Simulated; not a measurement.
AlN:
```cif
data_AlN
_chemical_formula_sum 'Al1 N1'
_space_group_name_H-M_alt 'P 1'
_space_group_IT_number 1
_cell_length_a 2.85503
_cell_length_b 2.85503
_cell_length_c 2.85503
_cell_angle_alpha 60.000
_cell_angle_beta 60.000
_cell_angle_gamma 60.000
loop_
_space_group_symop_operation_xyz
  'x, y, z'
loop_
_atom_site_label
_atom_site_type_symbol
_atom_site_fract_x
_atom_site_fract_y
_atom_site_fract_z
_atom_site_occupancy
Al1 Al 0.00000 0.00000 0.00000 1
N1 N 0.50000 0.50000 0.50000 1
```

A property workflow with plane-wave PAW r²SCAN, all on one shared machine, so costs are rough. They are CPU times relative to one bare SCF run on the 12×12×12 mesh, and the steps differ in how many calculations they take and in the size and symmetry of their cells, not only in the mesh.

| step | k-mesh, cutoff | relative cost |
|---|---|---|
| first relaxation (six-atom cell, from a distorted start far from rock salt) | 9×9×4, 500 eV | 30 |
| final relaxation | 12×12×12, 500 eV | 2 |
| SCF, bands and DOS | 12×12×12, 500 eV | 3 |
| effective masses | 12×12×12, 500 eV | … |
| optical spectrum (independent particles) | 10×10×10, 500 eV | … |
| elastic tensor (finite strains) | 12×12×12, 500 eV | … |
| six volumes for the equation of state | 12×12×12, 500 eV | 6 |

### Question
Estimate the withheld costs.

### Answer

- elastic tensor (finite strains), relative cost: 10
- optical spectrum (independent particles), relative cost: 5
- effective masses, relative cost: 0.8

Two routes to the bulk modulus. The equation of state gives 276 GPa at cost 6; the elastic tensor gives K_Reuss = 276 GPa at cost 10, with the shear constants besides. The costs lie within a factor of two. The moduli differ by 0.2 %.

Space group Fm-3m (rock salt). This is a known high-pressure phase of the composition, computed here at zero pressure and temperature. The cell was relaxed with r²SCAN under the symmetry of its start; whether a distortion lowers the energy is not shown.

Potentials: the later of the program's two PAW sets.
